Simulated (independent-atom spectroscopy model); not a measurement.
**X-ray reflectivity of TiN / Al₂O₃ / NbN / MgF₂ / SiO₂**

Model calculation of the specular X-ray reflectivity by Parratt recursion with Névot-Croce roughness and Henke factors; no beam divergence or background; θ is the grazing angle of incidence, not 2θ. Photon energy 10000 eV; layers from the top.

```tsv
layer	density (g/cm³)	thickness (nm)	roughness of its top (nm)
TiN	4.79	9.56	0.87
Al₂O₃	3.88	5.93	0.96
NbN	7.24	8.41	0.77
MgF₂	3.05	1.91	0.57
SiO₂	2.2	substrate	0.19
```

(θ (°), log₁₀ R): (0.080, -0.01), (0.110, -0.02), (0.140, -0.03), (0.170, -0.04), (0.200, -0.05), (0.230, -0.09), (0.260, -0.26), (0.290, -1.13), (0.320, -0.51), (0.350, -0.67), (0.380, -1.29), (0.410, -2.48), (0.440, -1.91), (0.470, -2.06), (0.500, -2.77), (0.530, -2.53), (0.560, -2.25), (0.590, -2.42), (0.620, -3.14), (0.650, -3.57), (0.680, -2.79), (0.710, -2.66), (0.740, -2.86), (0.770, -3.44), (0.800, -5.32), (0.830, -4.01), (0.860, -3.82), (0.890, -4.12), (0.920, -4.51), (0.950, -4.06), (0.980, -3.83), (1.010, -3.90), (1.040, -4.27), (1.070, -4.91), (1.100, -4.55), (1.130, -4.24), (1.160, -4.23), (1.190, -4.51), (1.220, -5.18), (1.250, -5.48), (1.280, -5.00), (1.310, -4.99), (1.340, -5.40), (1.370, -5.99), (1.400, -5.28), (1.430, -4.99), (1.460, -4.99), (1.490, -5.16), (1.520, -5.28), (1.550, -5.21)

The reflectivity stays below one half from 0.29° on. Away from its ends the grid shows 10 minima deeper than 0.02 in log₁₀ R, and log₁₀ R is -5.2 at 1.55°.
